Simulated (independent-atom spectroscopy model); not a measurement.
# X-ray reflectivity of Cu / Si

Simulated: specular X-ray reflectivity by Parratt recursion with Névot-Croce roughness and Henke factors; no beam divergence or background; θ is the grazing angle of incidence, not 2θ. Photon energy 8047.8 eV; layers from the top.

```
layer  density (g/cm³)  thickness (nm)  roughness of its top (nm)
   Cu             8.22            22.5                       0.85
   Si             2.33       substrate                       0.52
```

(θ (°), log₁₀ R): (0.090, 0.00), (0.130, -0.01), (0.170, -0.01), (0.210, -0.01), (0.250, -0.02), (0.290, -0.02), (0.330, -0.04), (0.370, -0.08), (0.410, -0.54), (0.450, -1.05), (0.490, -0.94), (0.530, -1.83), (0.570, -1.97), (0.610, -1.54), (0.650, -1.81), (0.690, -2.97), (0.730, -2.55), (0.770, -2.15), (0.810, -2.32), (0.850, -3.13), (0.890, -3.54), (0.930, -2.74), (0.970, -2.72), (1.010, -3.16), (1.050, -5.42), (1.090, -3.49), (1.130, -3.17), (1.170, -3.32), (1.210, -4.01), (1.250, -4.70), (1.290, -3.77), (1.330, -3.64), (1.370, -3.92), (1.410, -4.78), (1.450, -4.62), (1.490, -4.13), (1.530, -4.12), (1.570, -4.49), (1.610, -5.19), (1.650, -4.80), (1.690, -4.53), (1.730, -4.61), (1.770, -5.00), (1.810, -5.39), (1.850, -5.08), (1.890, -4.94), (1.930, -5.07), (1.970, -5.43), (2.010, -5.60), (2.050, -5.41), (2.090, -5.36), (2.130, -5.52), (2.170, -5.79), (2.210, -5.87), (2.250, -5.77), (2.290, -5.78), (2.330, -5.94), (2.370, -6.14), (2.410, -6.18), (2.450, -6.15)

The reflectivity stays below one half from 0.41° on. Away from its ends the grid shows 12 minima deeper than 0.02 in log₁₀ R, and log₁₀ R is -6.1 at 2.45°.
